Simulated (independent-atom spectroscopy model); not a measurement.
# Ion backscattering of LaPt₃

Material: LaPt₃, density 17.778 g/cm³ (from a cell in the Crystallography Open Database). Calculated for a thin film: kinematic factor at the mean atomic weight, Rutherford cross section in the laboratory frame with L'Ecuyer screening, area = atoms × cross section. Energy loss, isotope splitting and nuclear resonances are left out, resolution is ideal, and atoms about as light as the ion give no peak.

Input settings:

```yaml
task: "rbs"
elements: ["La", "Pt"]
counts: [1, 3]
density: 17.778   # g/cm^3
ion: "H"
ion_energy: 0.3   # MeV
scattering_angle: 160   # deg
```

Conditions: 0.3 MeV ¹H ions, scattering angle 160°.

```tsv
energy (keV)	assignment	relative intensity	kinematic factor	cross section (b/sr)
291.7	La	18.2	0.9723	47.9
294.1	Pt	100.0	0.9802	88.0
```

Q: How do the shares of the listed intensity compare with the atomic fractions?

A: Pt: 84.6 % of the intensity, 75.0 % of the atoms; La: 15.4 % of the intensity, 25.0 % of the atoms. The Rutherford cross section grows roughly as Z².
